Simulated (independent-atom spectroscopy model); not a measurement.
# Data sheet for NaPd₃O₄ from an independent-atom model

Density 7.404 g/cm³ (from a DFT-relaxed cell); formula mass 406 g/mol; mass fractions Na 5.7 %, Pd 78.6 %, O 15.8 %.

**X-ray optical constants.** With n = 1 − δ + iβ, δ and β are computed by summing Henke factors over the formula unit; they are rough near edges. The attenuation length counts photoabsorption alone, and no critical angle is given where β exceeds 0.3 δ.

```csv
hν (eV),δ,β,attenuation length (μm),critical angle (°)
524.9,2.099e-03,2.148e-03,0.0875,–
929.7,1.332e-03,5.548e-04,0.191,–
1300,7.319e-04,1.967e-04,0.386,2.19
1486.7,5.652e-04,1.252e-04,0.530,1.93
2984.3,1.280e-04,1.072e-05,3.09,0.917
6403.8,3.353e-05,3.330e-06,4.63,0.469
6930.3,2.866e-05,2.488e-06,5.72,0.434
11100,1.110e-05,4.256e-07,20.9,0.270
23500,2.367e-06,2.512e-08,167,0.125
```

The total electron density is 1.99 per Å³.

**Photon attenuation.** Calculated by the mixture rule from the Elam, Ravel and Sieber tables (narrow beam).

| hν (keV) | μ/ρ (cm²/g) | half-value layer (mm) | photo (%) | coherent (%) | incoherent (%) |
| --- | --- | --- | --- | --- | --- |
| 8.048 | 159.5 | 0.00587 | 98.4 | 1.5 | 0.0 |
| 11.6 | 59.52 | 0.0157 | 96.9 | 2.9 | 0.1 |
| 20 | 13.65 | 0.0686 | 92.6 | 6.6 | 0.8 |
| 30 | 27.33 | 0.0343 | 97.7 | 1.9 | 0.4 |
| 59.54 | 4.375 | 0.214 | 93.1 | 4.0 | 2.9 |
| 93.5 | 1.323 | 0.707 | 84.7 | 6.0 | 9.3 |
| 100 | 1.115 | 0.839 | 82.7 | 6.4 | 10.9 |
| 200 | 0.2485 | 3.77 | 49.5 | 8.1 | 42.4 |
| 356 | 0.1185 | 7.90 | 20.4 | 5.7 | 73.9 |
| 631 | 0.07757 | 12.1 | 7.2 | 2.8 | 89.9 |

**Core-loss edges.** Calculated core-loss signals from Born partial cross sections, each subshell integrated from its own tabulated edge; fine structure, white lines and giant resonances are missing. Listed are K, p, d and f edges from 35 to 3200 eV; where a pair is split by more than 0.35 of the window only the lower edge is given, and overlap of windows is ignored.

Conditions: 100 keV beam, collection semi-angle 20 mrad, window 50 eV.

```
edge (eV)  assignment  relative intensity  cross section (b)
       51     Pd N2,3               100.0             102000
      335     Pd M4,5                 5.1               5160
      532         O K                 1.6               1200
      532       Pd M3                0.95                972
     1071        Na K               0.069                211
```

**Photoelectron survey.** Simulated without chemical shifts from Dirac-Slater cross sections, dipole angular factors and TPP-2M paths; analyser transmission is flat. The TPP-2M gap parameter is set to 0, which shortens the paths if the solid is an insulator. Listed are full shells bound by more than 14 eV, with kinetic energy above 150 eV and area above 1 % of the strongest (a doublet is listed only if both partners pass the cuts on binding and kinetic energy, and then whole if its stronger partner passes 1 %); Auger lines and the 2s levels of N, O and F are left out, and shallow levels are bands in real solids.

Conditions: photon energy 1486.7 eV, 54.7° between source and analyser.

| binding energy (eV) | assignment | relative intensity |
| --- | --- | --- |
| 50.9 | Pd 4p3/2 | 15.7 |
| 55.7 | Pd 4p1/2 | 8.1 |
| 63.5 | Na 2s | 1.8 |
| 87.1 | Pd 4s | 7.4 |
| 335.2 | Pd 3d5/2 | 100.0 |
| 340.5 | Pd 3d3/2 | 68.8 |
| 532.0 | O 1s | 36.0 |
| 532.3 | Pd 3p3/2 | 71.9 |
| 559.9 | Pd 3p1/2 | 35.3 |
| 671.6 | Pd 3s | 24.0 |
| 1070.8 | Na 1s | 15.0 |
